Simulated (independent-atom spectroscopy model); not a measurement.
k-ratios are calculated against notional pure-element standards by Monte Carlo with 8000 tracks; absorption is included, secondary fluorescence is not, and H to Be give no line.

Task: At 15 keV and take-off angle 52.5° a compound of density 3.104 g/cm³ gives the k-ratios Cs Lα 0.495, S Kα 0.415. It holds only these elements. What is its simplest formula?

Result: The composition follows by iterating the matrix correction: CsS₃, with mass fractions Cs 58.0 %, S 42.0 %. The matrix corrections, mass fraction over k-ratio, are Cs 1.17, S 1.01; the escaping fractions of the generated X-rays are Cs 0.93, S 0.81.

Run: 0.76 s of CPU time on 1 thread of Intel(R) Xeon(R) Processor @ 2.60GHz (shared host), peak memory 0.87 GiB. The time includes the standards where they had not yet been cached.
